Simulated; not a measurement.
**Is this Ga₂O stable against decomposition?**

Theory: DFT PBE, scalar-relativistic, plane waves, PAW. Settings: cutoff 420 eV, Γ-centred meshes spaced at most about 0.3 Å⁻¹, and about 0.25 Å⁻¹ or finer for metals (2π included), Gaussian smearing. No spin polarisation.

The zero of energy is the elements' standard structures at the same level (O₂ as a molecule); no fitted shifts are applied.

All energies are static (0 K, no zero-point motion).

The competitors are the elements and 2 reference phases of this chemical system (from databases or known types: Ga2O, Ga2O3), relaxed at the same level; other known phases may be missing.

The candidate was reached from: PtPb2 type (I4/mcm).

Space group I4/mcm (No. 140). a = 5.361 Å, b = 5.361 Å, c = 6.244 Å, α = 90.00°, β = 90.00°, γ = 90.00°
| atom | site | symmetry | x | y | z |
| --- | --- | --- | --- | --- | --- |
| Ga | 8h | m.2m | 0.6891 | 0.1891 | 0.0000 |
| O | 4a | 422 | 0.0000 | 0.0000 | 0.7500 |

The lowest competing mixture at this composition:

```csv
phase,space group,source,share of atoms,ΔE_f (eV/atom)
Ga,-,element,0.4444,-0.0013
Ga2O3,C2/m (No. 12),Materials Project,0.5556,-1.823
```

The lowest database cell of Ga (-0.0013) lies slightly below the reference, hence the non-zero entry.

Task: What are the hull's energy here, the candidate's formation energy and its margin?

Result: The hull lies at -1.013 eV/atom, the weighted sum of the last column. The candidate has -0.269 eV/atom, which is 0.74 eV/atom above it. The candidate matches no cell in the subsets of the Crystallography Open Database and the Materials Project at hand. The margin is far too high for a likely synthesis.
